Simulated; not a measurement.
**Two states of CoCl2**

```
Co Cl
1.0
     5.67242    0.00000    0.00000
     0.00000    5.67242    0.00000
     0.00000    0.00000    3.72877
Co Cl
2 4
Direct
  0.00000 0.00000 0.00000
  0.50000 0.50000 0.50000
  0.30400 0.30400 0.00000
  0.69600 0.69600 0.00000
  0.80400 0.19600 0.50000
  0.19600 0.80400 0.50000
```

Single point with r2SCAN. Cutoff 500 eV, PAW datasets, 4×4×6 Γ-centred k mesh, fermi-dirac filling (width 0.1 eV).

State A: Co1 up, Co2 down (collinear spin). State B: Co1 up, Co2 up (collinear spin).

Compare the two self-consistent states.

State A is lower by 13.1 meV an atom at zero smearing.

```tsv
state	free energy (meV/atom)	largest moment in a small sphere (μB)	net moment (μB/cell)	gap on mesh (eV)	pressure (GPa)	largest force (eV/Å)
A	0.0	2.57	0.00	1.40	-0.6	0.01
B	13.1	2.63	6.00	1.24	-0.3	0.02
```

Origin: a known structure type with other elements, at an estimated volume, so it need not be a known compound. Caveats: gaps of Fe, Co and Ni magnets come out low on these datasets.

Time and hardware: of two timed runs behind this (inputs of 6 atoms), the shorter needed 83 s of wall time and the longer 2 min, on one thread (processor not recorded). The program was a development build.
